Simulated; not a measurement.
YHSe (space group P-6m2)

```
CELL_PARAMETERS angstrom
      3.76373     0.00000     0.00000
     -1.88186     3.25948     0.00000
      0.00000     0.00000     7.62912
ATOMIC_POSITIONS crystal
  Y  0.00000 0.00000 0.00000
  Y  0.00000 0.00000 0.50000
  H  0.33333 0.66667 0.00000
  H  0.33333 0.66667 0.50000
  Se 0.66667 0.33333 0.25000
  Se 0.66667 0.33333 0.75000
```

The atoms are displaced by Q × the pattern below (from a DFPT mode at A = (0.0, 0.0, 0.5), largest move 1; Q in Å), at fixed cell. (q is in reciprocal vectors of the primitive cell; the cell shown is doubled to hold the pattern.)

```csv
atom,x,y,z
Y1,0.000,0.000,1.000
Y2,0.000,0.000,-1.000
H3,0.000,0.000,0.910
H4,0.000,0.000,-0.910
```

Atoms not listed stay in place.

These are LDA (plane waves to 420 eV, PAW, scalar-relativistic) values and carry that method's errors. k mesh 10×10×5 (Γ-centred), Fermi-Dirac smearing 0.05 eV. E stands for the smeared free energy. Compression counts positive. This structure of YHSe comes from the Materials Project and wasn't matched to a measured cell, so whether it has been observed is unchecked. YHSe is run without spin polarisation. YHSe was relaxed with its symmetry unable to fall. ΔE is measured from the undisplaced structure.

Question: Predict the ΔE (meV/cell) and P (GPa) at Q (Å) = -0.280, -0.233, -0.187, -0.140, 0.140, 0.233.

Answer: 
```
Q (Å)   ΔE (meV/cell)  P (GPa)
------  -------------  -------
-0.280           1254     4.41
-0.233            864     3.04
-0.187            549     1.94
-0.140            307     1.09
0.140             307     1.09
0.233             864     3.04
```

(A displaced cell: forces are minus the slopes of the energy, force constants its curvatures, and phonons follow from these.)
